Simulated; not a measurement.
HgTe in space group P3_221 (No. 154; Hg on 3a, Te on 3b) at seven volumes, r²SCAN (plane waves, PAW), shape and atoms relaxed at each. One row is withheld.

```
V (Å³/atom)  P (GPa)  gap on the k-mesh (eV)
-----------  -------  ----------------------
29.815          2.27                    0.72
30.798          1.23                    0.76
31.781          0.49                    0.85
32.764          0.00                    0.99
33.747         -0.34                    1.13
34.730             ?                       ?
35.713         -0.73                    1.38
```

Question: Fit the shown pressures and predict the withheld one.

Answer: P = (3/2)B₀(x^(7/2) − x^(5/2))[1 + (3/4)(B′ − 4)(x − 1)] with x = (V₀/V)^(2/3). Least squares on the six rows gives V₀ = 32.738 Å³/atom, B₀ = 14.6 GPa, B′ = 11.74. At V = 34.730, x = 0.9614 and P = -0.59 GPa. The run itself gave -0.55 GPa.

Question: Do the same for the gap.

Answer: A parabola in y = ln(V/V₀) gives E_g = 0.98 + (3.9)y + (10)y² eV; at y = 0.0591 that is 1.24 eV. The run gave 1.27 eV.

The workflow started from a Materials Project entry (that database holds measured and hypothetical structures alike); the Crystallography Open Database copy checked does not list it. It is not the phase usual at ambient conditions (space group No. 216). The cell was relaxed with r²SCAN under the symmetry of its start; its stability against distortions is not shown here. Spin–orbit coupling is left out wherever it is not named.

Potentials: the later of the program's two PAW sets.
